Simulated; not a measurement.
## Perturbing Ru

Base: a COD entry, whose atoms a relaxation with PBE at fixed cell left in place.

```
CELL_PARAMETERS angstrom
2.70580 0.00000 0.00000
-1.35290 2.34329 0.00000
0.00000 0.00000 4.28190
ATOMIC_POSITIONS crystal
Ru 0.33333 0.66667 0.25000
Ru 0.66667 0.33333 0.75000
```

Atoms are numbered from 1 in the order listed; like atoms form one site, named after its first atom.

Computed with an electronic-structure code: DFT, PBE, plane waves and PAW, scalar-relativistic, 420 eV cutoff, Γ-centred 20×20×11 k-points, Fermi–Dirac smearing 0.05 eV.

Task: Variant: z stretched by 2 %, ions relaxed. What happens to the gradients (10²¹ V/m²)?

Result: 

```
site  atoms  V_zz base  η base  V_zz variant  η variant
  Ru   1, 2      -1.19    0.00         -0.60       0.00
```

The largest change of V_zz is on Ru, from -1.19 to -0.60.

With no gap above 0.1 eV, as in a metal, the gradients can converge slowly in k. Without spin–orbit coupling (the program notes it for Ru) the gradients can shift by some per cent, and by up to a factor of two, as the program warns. With these PAW files V_zz is typically within 2 to 3 % of all-electron values, but misses above 10 % occur on Ru.
For the base: At this cell the principal stresses reach 5 GPa in size with PBE, which can matter for small gradients.

Of two timed runs behind this (inputs of 2 atoms), the shorter took 4.8 s of wall time and the longer 5.1 s, on one thread of Intel Xeon 6975P-C (Granite Rapids). Launch command: `dft run input.yaml --threads 1 --pin off --max-ram 3072MiB --backend cpu --events-out ev --progress --plain --runs-dir out`. The hosts were shared, so the times are rough. The program was a development build.
